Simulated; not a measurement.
LaZnSbO:
```cif
data_La2O2Sb2Zn2
_chemical_formula_sum 'La2 Zn2 Sb2 O2'
_space_group_name_H-M_alt 'P4/nmm :1'
_space_group_IT_number 129
_space_group_name_Hall 'P 4ab 2ab -1ab'
_cell_length_a 4.22791
_cell_length_b 4.22791
_cell_length_c 9.60202
_cell_angle_alpha 90.000
_cell_angle_beta 90.000
_cell_angle_gamma 90.000
loop_
_space_group_symop_operation_xyz
  'x, y, z'
  '-y+1/2, x+1/2, z'
  '-x, -y, z'
  'y+1/2, -x+1/2, z'
  'x+1/2, -y+1/2, -z'
  '-y, -x, -z'
  '-x+1/2, y+1/2, -z'
  'y, x, -z'
  '-x+1/2, -y+1/2, -z'
  'y, -x, -z'
  'x+1/2, y+1/2, -z'
  '-y, x, -z'
  '-x, y, z'
  'y+1/2, x+1/2, z'
  'x, -y, z'
  '-y+1/2, -x+1/2, z'
loop_
_atom_site_label
_atom_site_type_symbol
_atom_site_symmetry_multiplicity
_atom_site_Wyckoff_symbol
_atom_site_fract_x
_atom_site_fract_y
_atom_site_fract_z
_atom_site_occupancy
La1 La 2 c 0.50000 0.00000 0.12036 1
Zn1 Zn 2 b 0.50000 0.50000 0.50000 1
Sb1 Sb 2 c 0.00000 0.50000 0.32255 1
O1 O 2 a 0.00000 0.00000 0.00000 1
```

Relaxed at zero pressure with DFT-r²SCAN with PAW potentials.

Q: The volume is raised by 9 % and shape and atoms relax at that volume. What pressure results, and how do the axes share the change?

A: -4.6 GPa; a 2.1 %, b 2.1 %, c 4.6 %; the energy rises by 30 meV/atom.

Q: The gap sampled on the k-mesh is 0.20 eV before. And after?

A: 0.22 eV.

Q: Give the new structure.

A: 
Space group P4/nmm, origin choice 1 (No. 129); a = b = 4.3157 Å, c = 10.0446 Å, α = β = γ = 90.00°

```tsv
atom	site	symmetry	x	y	z
La	2c	4mm	0.5000	0.0000	0.1141
Zn	2b	-4m2	0.5000	0.5000	0.5000
Sb	2c	4mm	0.0000	0.5000	0.3280
O	2a	-4m2	0.0000	0.0000	0.0000
```

The phase is kept; no other phase was compared at this pressure.

The workflow started from a Materials Project entry (that database holds measured and hypothetical structures alike); the Crystallography Open Database copy checked does not list it. Its standing as an ambient phase is unchecked. The cell was relaxed with r²SCAN under the symmetry of its start. At this level the phase is mechanically unstable. Scalar-relativistic: spin–orbit coupling is off unless named, which matters more the heavier the elements.

Potentials: the later of the program's two PAW sets.
